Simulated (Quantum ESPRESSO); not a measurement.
Na₂SO₃, space group P-3 (No. 147):

```
CELL_PARAMETERS angstrom
      5.52276     0.00000     0.00000
     -2.76138     4.78285     0.00000
      0.00000     0.00000     6.19935
ATOMIC_POSITIONS crystal
  Na 0.33333 0.66667 0.66588
  Na 0.66667 0.33333 0.33412
  Na 0.00000 0.00000 0.50000
  Na 0.00000 0.00000 0.00000
  S  0.33333 0.66667 0.16486
  S  0.66667 0.33333 0.83514
  O  0.73844 0.12077 0.73479
  O  0.26156 0.87923 0.26521
  O  0.87923 0.61768 0.73479
  O  0.12077 0.38232 0.26521
  O  0.38232 0.26156 0.73479
  O  0.61768 0.73844 0.26521
```
Geometry: a computed entry of the Materials Project; it was not checked against measured cells. It is Na2SO3 in P-3; whether this form has been observed was not checked. Stability against distortions was not tested.

```csv
site,Wyckoff letter,site symmetry
Na1,d,3
Na2,b,-3
Na3,a,-3
S,d,3
O,g,1
```

Cores are frozen. Against all-electron runs on small test molecules, this scheme's |Vzz| missed by −3 % on S, −2 to +6 % on O. Na had no test against all-electron runs.

Question: Where does symmetry force the field gradient to vanish or to be axial, and what does PBE PAW (JTH datasets; density from pw.x of a modified build of Quantum ESPRESSO, gradients reconstructed from it by a script) give?

Answer: 
```
site                                by symmetry  Vzz (a.u.)   η_Q
----  -----------------------------------------  ----------  ----
Na1   axial, η = 0 (an axis of order 3 or more)       0.060  0.00
Na2   axial, η = 0 (an axis of order 3 or more)  under 0.02     –
Na3   axial, η = 0 (an axis of order 3 or more)      -0.041  0.00
S     axial, η = 0 (an axis of order 3 or more)      -1.991  0.00
O                                     η is free       1.248  0.04
```
